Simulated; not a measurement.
LiNbO₂:
Space group P6₃/mmc (No. 194); a = 2.8921 Å, b = 2.8921 Å, c = 10.3926 Å, α = 90.00°, β = 90.00°, γ = 120.00°

| atom | site | symmetry | x | y | z |
|---|---|---|---|---|---|
| Li | 2a | -3m. | 0.0000 | 0.0000 | 0.0000 |
| Nb | 2d | -6m2 | 0.6667 | 0.3333 | 0.2500 |
| O | 4f | 3m. | 0.3333 | 0.6667 | 0.1234 |

Relaxed with PBEsol.

Which orbitals make up the states near the band edges in plane-wave PAW PBEsol?

Top 1 eV of the valence band: Nb 4d 77 %, O 2p 20 %. Bottom 1 eV of the conduction band: Nb 4d 72 %, O 2p 22 %. Projections are on Löwdin-orthogonalised atomic valence shells; empty p or d shells of many metals are not among them.

Tabulate the density of states.

States/eV per cell of 8 atoms, in 0.25 eV bins, energy from the valence-band maximum.

```csv
E (eV),total,O 2p,Nb 4d,O 2s
-7.85,1.76,1.08,0.49,0.02
-7.60,7.05,4.45,2.01,0.07
-7.35,6.20,4.10,1.62,0.07
-7.10,6.49,4.53,1.49,0.08
-6.85,3.83,2.83,0.73,0.04
-6.60,3.65,2.74,0.60,0.07
-6.35,6.01,4.59,0.86,0.13
-6.10,5.40,4.09,0.83,0.11
-5.85,6.73,5.10,1.08,0.14
-5.60,7.76,6.05,1.33,0.10
-5.35,5.71,4.61,0.87,0.06
-5.10,5.28,4.32,0.81,0.03
-4.85,6.94,5.96,0.77,0.04
-4.60,9.51,8.52,0.66,0.05
-4.35,8.12,7.58,0.27,0.04
-4.10,4.19,3.96,0.08,0.02
-3.85,1.13,1.08,0.01,0.01
-3.60,0.10,0.10,0.00,0.00
-3.35,0.00,0.00,0.00,0.00
-3.10,0.00,0.00,0.00,0.00
-2.85,0.00,0.00,0.00,0.00
-2.60,0.00,0.00,0.00,0.00
-2.35,0.00,0.00,0.00,0.00
-2.10,0.00,0.00,0.00,0.00
-1.85,0.00,0.00,0.00,0.00
-1.60,0.88,0.11,0.73,0.00
-1.35,6.32,0.96,5.05,0.03
-1.10,5.02,0.93,3.86,0.02
-0.85,2.27,0.37,1.83,0.00
-0.60,0.98,0.22,0.72,0.00
-0.35,0.43,0.13,0.28,0.00
-0.10,0.09,0.03,0.06,0.00
0.15,0.00,0.00,0.00,0.00
0.40,0.00,0.00,0.00,0.00
0.65,0.00,0.00,0.00,0.00
0.90,0.00,0.00,0.00,0.00
1.15,0.00,0.00,0.00,0.00
1.40,0.00,0.00,0.00,0.00
1.65,0.87,0.25,0.58,0.01
1.90,2.86,0.78,1.94,0.03
2.15,3.37,0.80,2.38,0.05
2.40,5.35,1.12,3.93,0.08
2.65,6.84,1.00,5.12,0.39
2.90,6.53,0.96,4.85,0.40
3.15,5.53,0.85,4.00,0.34
3.40,5.94,0.91,4.30,0.35
3.65,4.46,0.66,3.22,0.27
3.90,5.15,0.77,3.81,0.24
4.15,8.81,1.54,6.55,0.28
4.40,8.14,1.89,5.57,0.20
4.65,2.20,0.53,1.32,0.09
4.90,0.38,0.04,0.02,0.09
5.15,0.42,0.04,0.02,0.09
5.40,0.45,0.05,0.02,0.09
5.65,0.50,0.05,0.02,0.09
5.90,0.56,0.06,0.02,0.09
6.15,0.61,0.06,0.02,0.09
6.40,0.70,0.07,0.02,0.09
```

Space group P6_3/mmc. The workflow started from a Materials Project entry (that database holds measured and hypothetical structures alike); the Crystallography Open Database files this formula in space group No. 194, but the cells were not matched. Its standing as an ambient phase is unchecked. Symmetry was held in the PBEsol relaxation; its stability against distortions is not shown here. No spin polarisation was allowed. Spin–orbit coupling is left out wherever it is not named.

Potentials: the later of the program's two PAW sets.
